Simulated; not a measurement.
With the unnamed program at the PBEsol level (PAW), TaSe2 in the hexagonal phase (P6_3/mmc; Ta on 2c, Se on 4f) relaxes to a = 3.417 Å, c = 13.018 Å. Ta has 6 nearest neighbours from 2.58 Å (trigonal prismatic); Se has 3 nearest neighbours from 2.58 Å (trigonal pyramidal). Against the elements it lies at -0.83 eV/atom, with no fitted shifts.

Electronic character: metallic (no gap). The magnetic state found is non-magnetic (starting moments vanished).

The relaxed-ion elastic constants in GPa are C11 = 157, C12 = 49.7, C13 = 3.8, C33 = 31.8, C44 = 6.1. The elastic constants imply a Debye temperature near 190 K.

The first step of the workflow began from a Materials Project structure, measured or hypothetical; the Crystallography Open Database files this formula in space group No. 194, but the cells were not matched. Whether it is the stable phase at ambient conditions was not checked. Symmetry was held in the PBEsol relaxation; its stability against distortions is not shown here. The workflow began spin-polarised and lost its moments. A crystal of weakly bound layers computed without a dispersion correction: the cell and the soft elastic constants depend strongly on that. As this level gives no gap, shear constants depend on the k-mesh and smearing (Fermi–Dirac, 0.1 eV here). The references are the lowest solids computed at this level, not always the standard phases. Spin–orbit coupling is left out wherever it is not named.

Potentials: the later of the program's two PAW sets.
